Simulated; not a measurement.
A short materials screen. An acoustic mirror alternates quarter-wave layers of high and low impedance; the larger the ratio, the fewer layers.

bcc W serves as the reference. Each row is paired with the reference. Frequency 6 GHz, 3 pairs, polycrystalline averages.

Levels of theory: density: PBEsol, relaxed cell; longitudinal speed: PBEsol, elastic tensor, Hill average.

Runs started from generated or typed cells of the structure named: hcp Co; FeCo; bcc W; CoSi2; CoAl. Not checked to be the ambient phase: TiTc (CsCl type); ZrRu (CsCl type); SrCd (CsCl type); YZn (CsCl type); ScZn (CsCl type); MgTl (CsCl type). Magnetic states: hcp Co ferromagnetic, the lowest of the collinear orders tried; FeCo ferromagnetic, the lowest of the collinear orders tried. Magnetic at some levels of our runs and not at others: CoGa, CoAl. Run without spin polarisation: CoGa, CoSi2, CoAl. Spin–orbit coupling is left out unless named.

| crystal | density (g/cm³) | v_l (km/s) |
|---|---|---|
| TiTc (CsCl type) | 8.38 | 6.23 |
| ZrRu (CsCl type) | 9.45 | 5.72 |
| hcp Co | 9.44 | 6.54 |
| SrCd (CsCl type) | 5.27 | 3.10 |
| FeCo (CsCl type) | 8.68 | 6.38 |
| bcc W, reference | 19.45 | 5.23 |
| YZn (CsCl type) | 5.87 | 4.39 |
| CoGa (CsCl type) | 9.33 | 5.67 |
| CoSi2 (Fm-3m) | 5.10 | 7.58 |
| CoAl (CsCl type) | 6.34 | 7.46 |
| ScZn (CsCl type) | 5.09 | 5.36 |
| MgTl (CsCl type) | 7.98 | 2.48 |

The figures follow from the printed values by these rules: Z = ρ v_l; layer = v_l/4f; ratio = larger Z over smaller Z; isolation ≈ 20 × 3 × log₁₀(ratio), up to a constant set by the substrate.

Question: Work out impedance, quarter wave, impedance ratio and isolation for CoGa.

Answer: 
1. Z = 9.33 × 5.67 = 52.90 MRayl
2. quarter wave: 5.67 km/s/(4 × 6 GHz) = 236 nm
3. impedance ratio: larger of 52.90/101.72 and its inverse = 1.923
4. isolation: 20 × 3 × log₁₀(1.923) = 17 dB

Question: Rank all rows by impedance ratio, highest first.

Answer: The same steps for every row:

| crystal | impedance (MRayl) | quarter wave (nm) | impedance ratio | isolation (dB) |
|---|---|---|---|---|
| TiTc (CsCl type) | 52.21 | 260 | 1.948 | 17 |
| ZrRu (CsCl type) | 54.05 | 238 | 1.882 | 16 |
| hcp Co | 61.74 | 273 | 1.648 | 13 |
| SrCd (CsCl type) | 16.34 | 129 | 6.225 | 48 |
| FeCo (CsCl type) | 55.38 | 266 | 1.837 | 16 |
| bcc W, reference | 101.72 | 218 | 1.000 | 0 |
| YZn (CsCl type) | 25.77 | 183 | 3.947 | 36 |
| CoGa (CsCl type) | 52.90 | 236 | 1.923 | 17 |
| CoSi2 (Fm-3m) | 38.66 | 316 | 2.631 | 25 |
| CoAl (CsCl type) | 47.30 | 311 | 2.151 | 20 |
| ScZn (CsCl type) | 27.28 | 223 | 3.729 | 34 |
| MgTl (CsCl type) | 19.79 | 103 | 5.140 | 43 |

Ranking by impedance ratio, highest first: SrCd (CsCl type) (6.225 ± 0.20), MgTl (CsCl type) (5.140 ± 0.16), YZn (CsCl type) (3.947 ± 0.12), ScZn (CsCl type) (3.729 ± 0.12), CoSi2 (2.631 ± 0.083), CoAl (2.151 ± 0.068), TiTc (CsCl type) (1.948 ± 0.062) ≈ CoGa (1.923 ± 0.061) ≈ ZrRu (CsCl type) (1.882 ± 0.060) ≈ FeCo (1.837 ± 0.058), hcp Co (1.648 ± 0.052). The ± follows from allowances picked for this note (density 1 %, longitudinal speed 3 %), carried to first order and added in quadrature, each row's own inputs moving alone; ≈ joins neighbours closer than their two ± added in quadrature.

Sputtered films are textured or amorphous and softer than these crystals; shear waves need a mirror of their own. Where several phases of a formula are at hand, those over 0.1 eV/atom above the lowest were not drawn (by r²SCAN where it compared them, else by the largest value; a layered or molecular lowest phase counts only with a dispersion term); other phases could lie lower still. Rows are a sample by related chemistry or structure, familiar materials first, kept where one row at least reaches a ratio of 2.5. Limits of the draw: impedance over 8 MRayl; for moduli and speeds, an anisotropy index under 2.5, no layered crystals; no unfamiliar magnets, and cubic perovskites only if shown or known to be stable. As a rule kept out of such tables: 4f compounds, open-shell compounds run without a Hubbard term, cells found unstable in the tests at hand, cells close to a higher symmetry, and runs set to a pressure or over 12 % in volume from the crystal's fullest run.
